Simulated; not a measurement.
AlRh3N:
```yaml
crystal:
  lattice:
    - [4.03514, 0.00000, 0.00000]
    - [0.00000, 4.03514, 0.00000]
    - [0.00000, 0.00000, 4.03514]
  atoms:
    - { symbol: Al, position: [0.00000, 0.00000, 0.00000] }
    - { symbol: Rh, position: [0.00000, 0.50000, 0.50000] }
    - { symbol: Rh, position: [0.50000, 0.00000, 0.50000] }
    - { symbol: Rh, position: [0.50000, 0.50000, 0.00000] }
    - { symbol: N, position: [0.50000, 0.50000, 0.50000] }
```

Relaxed with PBE. Special points in fractions of this cell's reciprocal vectors: Γ (0.000, 0.000, 0.000); X (0.000, 0.500, 0.000); M (0.500, 0.500, 0.000); R (0.500, 0.500, 0.500).

Q: List the band energies nearest the Fermi level at these points for PBE in a plane-wave PAW code.

A: In eV from the Fermi level; about four levels below and three above (degenerate sets whole), none deeper than 8.9 eV; points with the same levels are listed once.

```json
[
 {"k": "Γ ↑", "below": "-0.08 -0.08 -0.08 -0.01", "above": "1.42 1.42 1.42"},
 {"k": "X ↑", "below": "-1.16 -0.64 -0.64 -0.08", "above": "2.19 2.20 4.58 4.58"},
 {"k": "M ↑", "below": "-1.91 -1.73 -1.22 -0.74", "above": "0.06 0.54 0.54"},
 {"k": "R ↑", "below": "-1.38 -1.38 -0.23 -0.23 -0.23", "above": "2.13 2.13 2.13"},
 {"k": "Γ ↓", "below": "-1.77 -1.77 -0.01 -0.01 -0.01", "above": "0.04 1.43 1.43 1.43"},
 {"k": "X ↓", "below": "-1.12 -0.57 -0.57 0.00", "above": "2.22 2.22 4.59 4.59"},
 {"k": "M ↓", "below": "-1.87 -1.66 -1.19 -0.72", "above": "0.13 0.60 0.60"},
 {"k": "R ↓", "below": "-1.35 -1.35 -0.17 -0.17 -0.17", "above": "2.18 2.18 2.18"}
]
```

Space group Pm-3m (anti-perovskite). The start of the workflow was typed in or built on a structure type; neither database checked (COD, Materials Project) lists it. Its standing as an ambient phase is unchecked. The PBE relaxation kept the symmetry of its start; whether a distortion lowers the energy is not shown. The workflow began spin-polarised and kept a weak ferromagnetic moment: 0.22 μB per cell on the 10×10×10 k-mesh used for these levels, against 0.74 μB on the 6×6×6 mesh of the relaxation. The small spin splitting therefore depends on the mesh, and other magnetic states may lie lower. The volume moved by 20 % from the start of the relaxation. Spin–orbit coupling is left out wherever it is not named.

Potentials: the earlier of the program's two PAW sets.
